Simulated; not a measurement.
A: hypothetical ZrSe₂ (fluorite), a = 6.508 Å, b = 6.508 Å, c = 6.508 Å, α = 90.00°, β = 90.00°, γ = 90.00°
B: TiN (rock salt), a = b = c = 4.2040 Å, α = β = γ = 90.00°
C: AgI (zinc blende), a = b = c = 6.4499 Å, α = β = γ = 90.00°
D: CsCl (CsCl type), a = 4.0687 Å, b = 4.0687 Å, c = 4.0687 Å, α = 90.00°, β = 90.00°, γ = 90.00°

Scan: energy against volume (even scaling of the relaxed cell, symmetry kept). All come from one method, each on a k mesh of its own. All were relaxed with their symmetry unable to fall. Spin-orbit coupling is left out. The relaxation of TiN began in Pnma and ended in this group. TiN is run without spin polarisation. ZrSe2 is run without spin polarisation. ZrSe2 was placed on the fluorite prototype; in this space group it isn't among the measured cells at hand, so it is a hypothetical phase, unless it forms under other conditions; the measured ambient cells at hand have space group No. 164.

Q: Order them by bulk modulus (fitted) (highest first) at the level PBEsol (plane waves to 420 eV, PAW, scalar-relativistic).

A: B (300 GPa), A (91.9 GPa), C (34.2 GPa), D (18.5 GPa)

(Under strain, the slope of the energy per volume gives the stress and its curvature an elastic modulus.)
